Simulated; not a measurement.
# Is this Sn4As stable against decomposition?

The calculation used an electronic-structure code, DFT PBE, scalar-relativistic, plane waves, PAW. All cells share a 420 eV cutoff and Γ-centred k meshes spaced at most about 0.3 Å⁻¹ (about 0.25 or finer for metals, 2π included). No spin polarisation.

The zero of energy is the elements' standard structures at the same level; no fitted shifts are applied. The references include grey tin.

All energies are static (0 K, no zero-point motion). In Sn4As3 R-3m an odd number of electrons in the primitive cell allows no gap without spin; a larger cell or a magnetic state could open one. The reference form of As is held partly by dispersion forces, which this level lacks.

The competitors are the elements and 4 reference phases of this chemical system (from databases or known types: Sn3As, Sn3As4, Sn4As3, SnAs), relaxed at the same level; other known phases may be missing.

The candidate was reached from: NiHg4 type (Im-3m).

```yaml
crystal:
  lattice:
    - [-3.37717, 3.37717, 3.37717]
    - [3.37717, -3.37717, 3.37717]
    - [3.37717, 3.37717, -3.37717]
  atoms:
    - { symbol: Sn, position: [0.00000, 0.00000, 0.50000] }
    - { symbol: Sn, position: [0.50000, 0.00000, 0.00000] }
    - { symbol: Sn, position: [0.50000, 0.50000, 0.50000] }
    - { symbol: Sn, position: [0.00000, 0.50000, 0.00000] }
    - { symbol: As, position: [0.00000, 0.00000, 0.00000] }
```

The lowest competing mixture at this composition:

| phase | space group | source | share of atoms | ΔE_f (eV/atom) |
| --- | --- | --- | --- | --- |
| Sn | - | element | 0.5333 | 0.000 |
| Sn4As3 | R-3m (No. 166) | COD | 0.4667 | -0.074 |

Q: What are the hull's energy here, the candidate's formation energy and its margin?

A: The hull lies at -0.035 eV/atom, the weighted sum of the last column. The candidate has 0.243 eV/atom, which is 0.28 eV/atom above it. The candidate matches no cell in the subsets of the Crystallography Open Database and the Materials Project at hand. The margin is far too high for a likely synthesis. Shaken at random and relaxed again it fell by 86 meV/atom, so it probably isn't a firm minimum.
